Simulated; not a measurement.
# LiVO₂ (R-3m): one cell, several electronic states

Computed with an electronic-structure code (plane waves, PAW): LDA+U, U_eff = 2.0 eV (Dudarev form) on V d, fully localised double counting, scalar-relativistic datasets, 420 eV, PAW set soft_2 (made for PBE), 8×8×8 mesh, Gaussian smearing of 0.05 eV.

```
CELL_PARAMETERS angstrom
1.41865 -0.81906 9.84894
-1.41865 -0.81906 9.84894
0.00000 -3.27624 9.84894
ATOMIC_POSITIONS crystal
Li 0.00000 0.00000 0.00000
V 0.50000 0.50000 0.75000
O 0.24180 0.24180 0.87910
O 0.75820 0.75820 0.62090
Li 0.00000 0.00000 0.50000
V 0.50000 0.50000 0.25000
O 0.24180 0.24180 0.37910
O 0.75820 0.75820 0.12090
```

The structure is that of a cell as deposited in COD, unrelaxed. The cell shown is twice the primitive one, so that more magnetic patterns fit.

Cell and atoms stay fixed, and the cell was started in 11 ways, without spin–orbit coupling. The starts were built for 2 d electrons on V, a formal count that the converged states needn't keep. Starting moments of the plain starts: V2 2.00; V6 -2.00 μB (atoms counted from 1).

Energies count from the lowest free state found; constrained states (a lock kept on the moments, or spin off) can lie above or below free ones. A natural orbital (eigenvector of a shell's occupation matrix) is counted as filled above 0.75 (0.9 in a metal) and as partly filled from 0.35 up to that; ↑ and ↓ are the spin channels.

| state | reached from | ΔE (meV/atom) | gap (eV) | P (GPa) | cell spin moment (μB) | site spin moments (μB) | shell filling | Hubbard energy (eV/cell) | flags |
| --- | --- | --- | --- | --- | --- | --- | --- | --- | --- |
| 1 | random orbitals: single harmonics, high spin (draw 1); natural orbitals of the symmetric run, filled by rank; random orbitals: pairs of harmonics, high spin (draw 8); 7 more | 0.0 | 0.52 | 3.7 | 0.00 | V 1.48, -1.48 | V 2↑ 0↓, 3.49 e; V 0↑ 2↓, 3.49 e | 2.76 | – |
| 2 | random orbitals: single harmonics, lower spin (1+1 electrons) (draw 4) | 79.0 | metal | -2.7 | 0.00 | under 0.05 | V 0↑(+1 partly) 0↓(+1 partly), 3.52 e; V 0↑(+2 partly) 0↓(+1 partly), 3.54 e | 3.63 | mesh too coarse for this metal, occupations loosely converged |

The lowest free state (state 1) has 2 d electrons in filled orbitals, 2 of them unpaired, the high-spin filling, a gap of 0.52 eV. Its natural occupations are V2 spin up: 0.28 0.28 0.29 0.93 0.93; V2 spin down: 0.10 0.10 0.11 0.23 0.23; V6 spin up: 0.10 0.10 0.11 0.23 0.23; V6 spin down: 0.28 0.28 0.29 0.93 0.93. Since all bands are wholly filled or empty, the fractional occupations (0.10, 0.11, 0.23, 0.28, 0.29) come from mixing of the shell with the neighbours' orbitals (covalency), not from partly filled bands. The Hubbard potential on a natural orbital is U(½ − λ), so on V2 an orbital at λ = 0.93 is pushed 1.3 eV below one at λ = 0.29 of the same spin (U × 0.64). The gap is 0.52 eV; it is smaller, since bands have width and a band edge can belong to other orbitals than these. The crystal field splits d orbitals too, which this count leaves out.

State 2 lies 79.0 meV/atom higher, or 0.63 eV per cell. It has no gap on the mesh (a metal), no net moment on any site and yet an absolute magnetisation of 1.6 μB: the two spins hold equal charge in differently shaped orbitals; natural occupations V2 spin up: 0.15 0.22 0.26 0.26 0.85; V2 spin down: 0.16 0.26 0.26 0.35 0.75; V6 spin up: 0.18 0.26 0.26 0.51 0.55; V6 spin down: 0.20 0.21 0.26 0.26 0.84. On V6, N↑ − N↓ is 0.00 in size in state 2 against 1.93 in state 1. With J = 0 the Hubbard energy is (U/2) Σ λ(1 − λ), a penalty on fractional natural occupations. The sums Σ λ(1 − λ) over the cell's shells are 2.76 for state 1 and 3.63 for state 2, which at U/2 = 1.00 eV give 2.76 and 3.63 eV per cell. Of the difference of 0.63 eV per cell, the Hubbard term gives 0.86 eV and all other terms -0.23 eV, so the Hubbard term alone decides the order: the other terms favour state 2. The other terms are taken on each state's own density, so they aren't the result of a run without U.

Every start opposed the V moments, so their parallel order wasn't tried.

Opposed moments on the two ions of this cell turn none of the 6 nearest magnetic neighbours at 2.84 Å against each other; some of these neighbours are also nearest neighbours of each other, so no collinear order can turn them all.

In the lowest free state the fixed cell carries a pressure of 3.7 GPa and forces up to 0.62 eV/Å; relaxing would change energies and could change the order of close states. The stress is very uneven, from -3 to 7 GPa along its principal axes, in directions that the lattice's symmetry allows: the cell's shape is off this state's equilibrium.

Other starts might reach a lower state still. For metallic states the mesh is coarse, so energy differences carry some meV/atom. U wasn't fitted or computed for this material, so the results show what this U gives and needn't match the real solid. Where a metal has almost no states within the smearing of the Fermi level on this mesh, its moment and stress follow whole counts of k-points and would move on a finer mesh. A gap on the mesh alone may shrink between mesh points. Site moments are integrated in small spheres and here fall short of the shell's N↑ − N↓.

Cost: 11 timed runs behind this (inputs of 8 atoms) took 6.8 s to 2.7 min of wall time each (median 44 s), on 4 threads of Arm Neoverse V2. Launch command: `dft run input.yaml --threads 4 --pin off --max-ram 6144MiB --backend cpu --events-out ev --progress --plain --runs-dir out`. The hosts were shared, so the times are rough. The program was a development build.
